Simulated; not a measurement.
The relaxed structure here is a generated cell of Ta2N: the first start was made by placing the elements on the sites of a structure type, and the end was not matched to a known phase here, so it may be hypothetical.

The end point of a relaxation of Ta2N. Space group Cmcm (No. 63). Level of theory: r2SCAN (plane waves to 500 eV, PAW, scalar-relativistic).

```cif
data_N4Ta8
_chemical_formula_sum 'Ta8 N4'
_space_group_name_H-M_alt 'P 1'
_space_group_IT_number 1
_cell_length_a 5.26900
_cell_length_b 5.26900
_cell_length_c 10.85882
_cell_angle_alpha 90.000
_cell_angle_beta 90.000
_cell_angle_gamma 147.228
loop_
_space_group_symop_operation_xyz
  'x, y, z'
loop_
_atom_site_label
_atom_site_type_symbol
_atom_site_fract_x
_atom_site_fract_y
_atom_site_fract_z
_atom_site_occupancy
Ta1 Ta 0.45432 0.54568 0.75000 1
Ta2 Ta 0.54568 0.45432 0.25000 1
Ta3 Ta 0.00000 0.00000 0.50000 1
Ta4 Ta 0.00000 0.00000 0.00000 1
Ta5 Ta 0.27822 0.72178 0.37685 1
Ta6 Ta 0.27822 0.72178 0.12315 1
Ta7 Ta 0.72178 0.27822 0.62315 1
Ta8 Ta 0.72178 0.27822 0.87685 1
N1 N 0.36387 0.63613 0.93359 1
N2 N 0.36387 0.63613 0.56641 1
N3 N 0.63613 0.36387 0.06641 1
N4 N 0.63613 0.36387 0.43359 1
```

```yaml
volume_per_atom: 13.60 Å³
band_gap: no gap (metallic)
Density of states at the Fermi level: about 0.40 states/eV/atom (0.05 eV Fermi–Dirac broadening, 13×13×4 k-mesh)
shortest_distances: N–Ta 2.15 Å; Ta–Ta 2.75 Å; N–N 2.97 Å
k-mesh: 13×13×4
```

Band energies at high-symmetry points (eV from the Fermi level; labels of this space group; no spin-orbit coupling), from −5 eV up to 2.3 eV:

```csv
point,energies
Γ,-4.87 -4.76 -3.94 -3.71 -3.27 -2.44 -2.14 -1.87 -1.86 -1.82 -1.53 -1.20 -0.84 -0.58 -0.07 0.16 0.27 0.49 0.69 1.07 1.36 1.38 1.64
Y,-4.95 -4.93 -4.64 -4.47 -3.94 -3.79 -2.74 -2.57 -2.44 -2.06 -1.99 -1.74 -1.69 -1.25 -0.16 -0.09 0.31 0.62 0.74 0.84 1.60 2.02
C0,-3.86 -3.85 -3.32 -3.16 -3.09 -2.68 -2.46 -1.82 -1.71 -1.60 -1.30 -0.84 -0.42 0.17 0.71 0.93 1.53 2.09
Σ0,-3.86 -3.85 -3.32 -3.16 -3.09 -2.68 -2.46 -1.82 -1.71 -1.60 -1.30 -0.84 -0.42 0.17 0.71 0.93 1.53 2.09
Z,-4.81 -4.81 -4.81 -4.81 -3.21 -3.21 -2.51 -2.51 -1.80 -1.80 -1.50 -1.50 -1.07 -1.07 -0.47 -0.47 0.22 0.22 0.76 0.76 1.27 1.27 1.44 1.44
A0,-3.75 -3.75 -3.49 -3.49 -2.77 -2.77 -2.04 -2.04 -1.49 -1.49 -1.17 -1.17 -0.16 -0.16 0.55 0.55
E0,-3.75 -3.75 -3.49 -3.49 -2.77 -2.77 -2.04 -2.04 -1.49 -1.49 -1.17 -1.17 -0.16 -0.16 0.55 0.55
T,-4.94 -4.94 -4.41 -4.41 -3.87 -3.87 -2.80 -2.80 -2.05 -2.05 -1.80 -1.80 -1.52 -1.52 -0.23 -0.23 0.57 0.57 1.00 1.00 1.48 1.48
```

No spin polarisation in the result.

The run could not lose the symmetry of its start: the end is stationary, and may be a saddle point rather than a minimum.
